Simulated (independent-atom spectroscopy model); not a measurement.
Simulated characterisation of Cr₃GaN

Density 7.09 g/cm³ (from a DFT-relaxed cell); formula mass 240 g/mol; mass fractions Cr 65.1 %, Ga 29.1 %, N 5.8 %.

**X-ray optical constants.** With n = 1 − δ + iβ, δ and β are computed by summing Henke factors over the formula unit; they are rough near edges. The attenuation length counts photoabsorption alone, and no critical angle is given where β exceeds 0.3 δ.

| hν (eV) | δ | β | attenuation length (μm) | critical angle (°) |
| --- | --- | --- | --- | --- |
| 91.84 | 6.106e-02 | 4.365e-02 | 0.0246 | – |
| 183.3 | 2.028e-02 | 1.082e-02 | 0.0497 | – |
| 294 | 8.902e-03 | 3.405e-03 | 0.0986 | – |
| 335 | 7.046e-03 | 2.354e-03 | 0.125 | – |
| 1253.6 | 7.711e-04 | 2.729e-04 | 0.288 | – |
| 1486.7 | 5.891e-04 | 1.601e-04 | 0.415 | 1.97 |
| 5414.7 | 4.326e-05 | 1.389e-06 | 13.1 | 0.533 |
| 6403.8 | 3.101e-05 | 3.490e-06 | 4.42 | 0.451 |
| 10500 | 1.190e-05 | 9.406e-07 | 9.99 | 0.279 |
| 13200 | 7.806e-06 | 4.045e-07 | 18.5 | 0.226 |

The total electron density is 1.96 per Å³.

**Electron mean free paths.** Calculated: TPP-2M for λ, Dirac partial waves of free atoms for elastic scattering, and the effective attenuation length L = λ(1 − 0.738 ω), ω being the single-scattering albedo. The TPP-2M gap parameter is set to 0, which shortens the paths if the solid is an insulator. Both formulas are extrapolated above 2 keV.

TPP-2M valence count per formula unit: 26; free-electron plasmon energy 25.3 eV.

| energy (eV) | inelastic λ (nm) | elastic (nm) | transport (nm) | albedo | attenuation length (nm) |
| --- | --- | --- | --- | --- | --- |
| 100 | 0.475 | 0.259 | 0.514 | 0.480 | 0.307 |
| 200 | 0.611 | 0.326 | 0.768 | 0.443 | 0.411 |
| 300 | 0.764 | 0.397 | 1.10 | 0.409 | 0.533 |
| 500 | 1.06 | 0.521 | 1.92 | 0.356 | 0.782 |
| 2000 | 2.98 | 1.17 | 12.4 | 0.194 | 2.55 |
| 2860 | 3.97 | 1.47 | 21.1 | 0.158 | 3.50 |
| 3340 | 4.50 | 1.63 | 26.8 | 0.144 | 4.02 |
| 5000 | 6.27 | 2.15 | 50.2 | 0.111 | 5.75 |

**Photoelectron survey.** Simulated without chemical shifts from Dirac-Slater cross sections, dipole angular factors and TPP-2M paths; analyser transmission is flat. The TPP-2M gap parameter is set to 0, which shortens the paths if the solid is an insulator. Listed are full shells bound by more than 14 eV, with kinetic energy above 150 eV and area above 1 % of the strongest (a doublet is listed only if both partners pass the cuts on binding and kinetic energy, and then whole if its stronger partner passes 1 %); Auger lines and the 2s levels of N, O and F are left out, and shallow levels are bands in real solids.

Conditions: photon energy 1486.7 eV, 54.7° between source and analyser.

| binding energy (eV) | assignment | relative intensity |
| --- | --- | --- |
| 18.7 | Ga 3d | 6.8 |
| 42.2 | Cr 3p | 21.7 |
| 74.1 | Cr 3s | 10.9 |
| 100.0 | Ga 3p3/2 | 12.7 |
| 103.5 | Ga 3p1/2 | 6.6 |
| 159.5 | Ga 3s | 6.6 |
| 401.6 | N 1s | 9.0 |
| 574.1 | Cr 2p3/2 | 100.0 |
| 583.8 | Cr 2p1/2 | 51.4 |
| 696.0 | Cr 2s | 47.2 |
| 1116.4 | Ga 2p3/2 | 49.8 |
| 1143.2 | Ga 2p1/2 | 24.5 |
| 1299.0 | Ga 2s | 9.8 |

**Electron-excited X-ray lines.** Calculated thin-foil intensities (RBEB ionisation, xraylib yields and rates) for an ideal detector. Only a fixed set of main lines is modelled (Kα, Kβ; from Sc Lℓ, Lη, Lα, Lβ1-4,6,15, Lγ1-3; from Gd Mα and Mβ, which are rough), and Siegbahn partners within 80 eV are merged at their weighted mean. Lines under 0.5 % are left out.

Conditions: 300 keV beam, spectrum up to 40 keV.

Peaks as energy (keV) (assignment, relative intensity): 0.392 (N Kα1,2, 13.6), 0.500 (Cr Lℓ, 7.8), 0.510 (Cr Lη, 2.3), 0.572 (Cr Lα1,2, 48.8), 0.581 (Cr Lβ1, 15.3), 0.652 (Cr Lβ3,4, 3.4), 0.957 (Ga Lℓ, 1.5), 0.984 (Ga Lη, 0.64), 1.098 (Ga Lα1,2, 29.6), 1.125 (Ga Lβ1, 13.5), 1.193 (Ga Lβ3,4, 1.7), 5.412 (Cr Kα1,2, 100.0), 5.947 (Cr Kβ1,3, 12.9), 9.243 (Ga Kα1,2, 29.1), 10.263 (Ga Kβ1,3, 4.1).
